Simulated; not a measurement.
B2Ir:
```cif
data_B2Ir
_chemical_formula_sum 'Ir1 B2'
_space_group_name_H-M_alt 'P 1'
_space_group_IT_number 1
_cell_length_a 3.93723
_cell_length_b 3.93723
_cell_length_c 3.93723
_cell_angle_alpha 138.573
_cell_angle_beta 138.573
_cell_angle_gamma 60.026
loop_
_space_group_symop_operation_xyz
  'x, y, z'
loop_
_atom_site_label
_atom_site_type_symbol
_atom_site_fract_x
_atom_site_fract_y
_atom_site_fract_z
_atom_site_occupancy
Ir1 Ir 0.00000 0.00000 0.00000 1
B1 B 0.31975 0.31975 0.00000 1
B2 B 0.68025 0.68025 0.00000 1
```

Relaxed with PBEsol.

Decompose the optical modes at the zone centre into irreducible representations, and say which are infrared and Raman allowed.

Point group 4/mmm: Γ_opt = A1g + A2u + Eg + Eu. Infrared: A2u, Eu. Raman: A1g, Eg.

Assign frequencies (DFPT, the unnamed program at the PBEsol level (PAW)).

Eu 239, Eg 277, A2u 463, A1g 591 cm⁻¹.

Space group I4/mmm (MoSi2 or CaC2 type). The cell is a constructed one: a structure type filled with these elements; neither database checked (COD, Materials Project) lists it. Whether it is the stable phase at ambient conditions was not checked. Symmetry was held in the PBEsol relaxation; whether a distortion lowers the energy is not shown. The run is not spin-polarised. As this level gives no gap, phonon frequencies hold no LO–TO term and depend on the k-mesh and smearing (Fermi–Dirac, 0.1 eV here). Scalar-relativistic: spin–orbit coupling is off unless named, which matters more the heavier the elements.

Potentials: the earlier of the program's two PAW sets. The files were generated under PBE; for other functionals the program regenerates the frozen cores, and for LDA and PBEsol the local potential too.
